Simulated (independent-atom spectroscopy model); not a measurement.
**X-ray reflectivity of SnO₂ / ZrN / TiSi₂ / GaN**

Simulated: specular X-ray reflectivity by Parratt recursion with Névot-Croce roughness and Henke factors; no beam divergence or background; θ is the grazing angle of incidence, not 2θ. Photon energy 8047.8 eV; layers from the top.

| layer | density (g/cm³) | thickness (nm) | roughness of its top (nm) |
| --- | --- | --- | --- |
| SnO₂ | 6.7 | 26.7 | 0.13 |
| ZrN | 6.14 | 52.6 | 0.97 |
| TiSi₂ | 3.51 | 7.09 | 0.63 |
| GaN | 6.15 | substrate | 0.57 |

```tsv
θ (°)	log₁₀ R
0.06	-0.01
0.07	-0.01
0.08	-0.02
0.09	-0.02
0.1	-0.02
0.11	-0.02
0.12	-0.03
0.13	-0.03
0.14	-0.03
0.15	-0.03
0.16	-0.04
0.17	-0.04
0.18	-0.04
0.19	-0.05
0.2	-0.05
0.21	-0.05
0.22	-0.06
0.23	-0.06
0.24	-0.07
0.25	-0.07
0.26	-0.08
0.27	-0.09
0.28	-0.10
0.29	-0.11
0.3	-0.12
0.31	-0.13
0.32	-0.16
0.33	-0.19
0.34	-0.24
0.35	-0.32
0.36	-0.44
0.37	-0.54
0.38	-0.77
0.39	-0.81
0.4	-0.92
0.41	-1.10
0.42	-0.96
0.43	-1.05
0.44	-1.30
0.45	-1.20
0.46	-1.19
0.47	-1.47
0.48	-1.63
0.49	-1.42
0.5	-1.47
0.51	-1.75
0.52	-1.73
0.53	-1.55
0.54	-1.58
0.55	-1.81
0.56	-1.88
0.57	-1.76
0.58	-1.77
0.59	-1.95
0.6	-2.10
0.61	-2.04
0.62	-2.00
0.63	-2.08
0.64	-2.16
0.65	-2.15
```

The reflectivity stays below one half from 0.35° on. Away from its ends the grid shows 6 minima deeper than 0.02 in log₁₀ R, and log₁₀ R is -2.2 at 0.65°.
